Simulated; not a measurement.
Starting cell, TiO₂ (anatase):

```
TiO2
1.0
   -1.86965     1.86965     4.72756
    1.86965    -1.86965     4.72756
    1.86965     1.86965    -4.72756
Ti O
2 4
Direct
  0.75000   0.25000   0.50000
  0.00000   0.00000   0.00000
  0.95798   0.45798   0.50000
  0.79202   0.79202   0.00000
  0.54202   0.04202   0.50000
  0.20798   0.20798   0.00000
```

A phonon eigenvector at Γ is frozen into this cell: atom i moves by Q times the vector below, so Q is the largest atomic displacement, in Å. The cell is held. It is one choice among 2 degenerate patterns.

```json
[
 {"atom": "Ti1", "x": "0.000", "y": "-1.000", "z": "0.000"},
 {"atom": "Ti2", "x": "0.000", "y": "1.000", "z": "0.000"},
 {"atom": "O3", "x": "0.000", "y": "-0.371", "z": "0.000"},
 {"atom": "O4", "x": "0.000", "y": "0.371", "z": "0.000"},
 {"atom": "O5", "x": "0.000", "y": "0.084", "z": "0.000"},
 {"atom": "O6", "x": "0.000", "y": "-0.084", "z": "0.000"}
]
```

These are LDA (plane waves to 420 eV, PAW, scalar-relativistic) values and carry that method's errors. k mesh 12×12×12 (Γ-centred), Fermi-Dirac smearing 0.05 eV. The energy includes the smearing's −TS. Compression counts positive. The relaxation of TiO2 began in C2/c and ended in this group. TiO2 is run without spin polarisation. TiO2 was relaxed with its symmetry unable to fall. The zero of ΔE is the undisplaced structure.

Question: Estimate the ΔE (eV/cell) and P (GPa) for Q (Å) = -0.120, -0.090, 0.030, 0.090, 0.180.

Answer: 
| Q (Å) | ΔE (eV/cell) | P (GPa) |
|---|---|---|
| -0.120 | 0.0786 | 1.2 |
| -0.090 | 0.0396 | 0.7 |
| 0.030 | 0.0038 | 0.1 |
| 0.090 | 0.0396 | 0.7 |
| 0.180 | 0.2257 | 2.9 |

(A displaced cell: forces are minus the slopes of the energy, force constants its curvatures, and phonons follow from these.)
